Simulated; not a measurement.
NMR crystallography of CaO with La replacing Ca: given against relaxed positions

Start: a supercell of CaO (rock salt type, Fm-3m) built from a COD entry, with all atoms left at the host's positions.

Space group Fm-3m (No. 225); a = 14.4390 Å.

| site | Wyckoff | site symmetry | x | y | z |
| --- | --- | --- | --- | --- | --- |
| La | 4a | m-3m | 0.0000 | 0.0000 | 0.0000 |
| Ca2 | 48h | m.m2 | 0.1667 | 0.1667 | 0.0000 |
| Ca5 | 32f | .3m | 0.3333 | 0.1667 | 0.1667 |
| Ca15 | 24e | 4m.m | 0.5000 | 0.5000 | 0.3333 |
| O28 | 32f | .3m | 0.1667 | 0.1667 | 0.1667 |
| O30 | 24e | 4m.m | 0.5000 | 0.5000 | 0.1667 |
| O32 | 48i | m.m2 | 0.5000 | 0.3333 | 0.3333 |
| O41 | 4b | m-3m | 0.5000 | 0.5000 | 0.5000 |

One atom of each set is listed; the run and its k-mesh use a cell of 54 atoms with edges of 10.21, 10.21, 10.21 Å.

The numbers come from a DFT calculation (PBE, plane waves and PAW, scalar-relativistic, 420 eV cutoff, Γ-centred 2×2×2 k-points, Fermi–Dirac smearing 0.01 eV, cell charge +1).

The largest force at the start is 0.81 eV/Å. Relaxing the ions at fixed cell moves them by 0.049 Å at most (atom 3, Ca) and 0.024 Å rms.

```csv
site,moved (Å),first shell before,first shell after,V_zz before (10²¹ V/m²),η before
La,0.000,6 O at 2.41 Å,6 O at 2.42 Å,0.00,–
Ca2,0.049,6 O at 2.41 Å,6 O at 2.37–2.44 Å,-0.44,0.57
Ca5,0.002,6 O at 2.41 Å,6 O at 2.41 Å,0.024,0.00
Ca15,0.014,6 O at 2.41 Å,6 O at 2.39–2.41 Å,0.32,0.00
O28,0.007,6 Ca at 2.41 Å,6 Ca at 2.40–2.41 Å,0.32,0.00
O30,0.009,"5 Ca at 2.41 Å, 1 La at 2.41 Å","5 Ca at 2.41–2.44 Å, 1 La at 2.42 Å",-1.46,0.00
O32,0.000,6 Ca at 2.41 Å,6 Ca at 2.37–2.41 Å,0.28,0.28
```

(1) What are V_zz and η after the relaxation?

Results:

(1) 

```json
{"site": "La", "V_zz after": "0.00", "η after": "–", "change of V_zz": "0.00"}
{"site": "Ca2", "V_zz after": "0.41", "η after": "0.74", "change of V_zz": "–"}
{"site": "Ca5", "V_zz after": "<0.005", "η after": "–", "change of V_zz": "-0.02"}
{"site": "Ca15", "V_zz after": "0.031", "η after": "0.00", "change of V_zz": "-0.29"}
{"site": "O28", "V_zz after": "0.090", "η after": "0.00", "change of V_zz": "-0.23"}
{"site": "O30", "V_zz after": "-1.56", "η after": "0.00", "change of V_zz": "-0.10"}
{"site": "O32", "V_zz after": "0.075", "η after": "0.53", "change of V_zz": "–"}
```

The largest change of V_zz along a kept axis is on Ca15, from 0.32 to 0.031. In per cent, |V_zz| changes by +7 on O (all sites that start above 0.5). On Ca2, O32 the largest principal value lies along another axis in the second run, so the two V_zz can't be compared directly. Other sites without a gradient aren't listed.

The defect repeats with the cell of 54 atoms, so it feels its images: sites between two images don't show the values beside a lone defect, and zeros or small values of η there can come from the images' arrangement. A uniform background compensates the cell's charge. Without spin–orbit coupling (the program notes it for La) the gradients can shift by some per cent, and by up to a factor of two, as the program warns.
Before: The neighbours have not yet relaxed around the defect (largest force 0.81 eV/Å), so a real crystal will differ.
After: The relaxation keeps the site symmetry m-3m of the start, so the impurity can't leave its site; a start off the site could end lower.

Of two timed runs behind this (inputs of 54 atoms), the shorter needed 35 s of wall time and the longer 87 s, on one thread of Intel Xeon 6975P-C (Granite Rapids). Launch command: `dft run input.yaml --threads 1 --pin off --max-ram 3072MiB --backend cpu --events-out ev --progress --plain --runs-dir out`. The machines were shared with other jobs. The program was a development build.
